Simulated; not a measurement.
An input:

Input:
```yaml
crystal:
  lattice:
    - [3.1671761116, 0.0, 0.0]
    - [-1.5835880558, 2.7428549709, 0.0]
    - [0.0, 0.0, 3.5515750333]
  atoms:
    - { symbol: Zr, position: [0.0, 0.0, 0.0] }
    - { symbol: B, position: [0.3333333333, 0.6666666667, 0.5] }
    - { symbol: B, position: [0.6666666667, 0.3333333333, 0.5] }
kpoints:
  mp_grid: { grid: [15, 15, 12] }
  band_path:
    path:
      - [[0.0, 0.0, 0.0], [0.5, 0.0, 0.0], [0.3333333333, 0.3333333333, 0.0], [0.0, 0.0, 0.0], [0.0, 0.0, 0.5], [0.5, 0.0, 0.5], [0.3333333333, 0.3333333333, 0.5], [0.0, 0.0, 0.5]]  # Γ-M-K-Γ-A-L-H-A
      - [[0.5, 0.0, 0.5], [0.5, 0.0, 0.0]]  # L-M
      - [[0.3333333333, 0.3333333333, 0.5], [0.3333333333, 0.3333333333, 0.0]]  # H-K
    npoints: 12
hamiltonian:
  xc: r2scan
  pseudopotentials: { kind: paw }
scf:
  n_extra_bands: 8
  convergence: { dr2_threshold: 0.0000000001 }
  occupations: { method: gaussian, width: 0.05 }
checkpoint: { write: metal.run }
output:
  forces: true
  stress: true
  eigenvalues: true
  cutoff_correction: 700 eV
  dos:
    e_range: [-15.0, 12.0]
    de: 0.05
    nscf_kmesh: { grid: [23, 23, 18] }
    projected: { site_lists: { cell: [B, Zr] } }
```

### Question
How many symmetry operations and irreducible k-points will the run report?

### Answer
24 operations, 189 of 2700 k-points.

### Question
With a cutoff of 500 eV, how many plane waves at Γ?

### Answer
787.

It took very roughly 25 core-seconds on shared server cores.

Space group P6/mmm. The cell was relaxed with r²SCAN under the symmetry of its start. No spin polarisation was allowed.

Potentials: the later of the program's two PAW sets.

The program is a plane-wave DFT code.
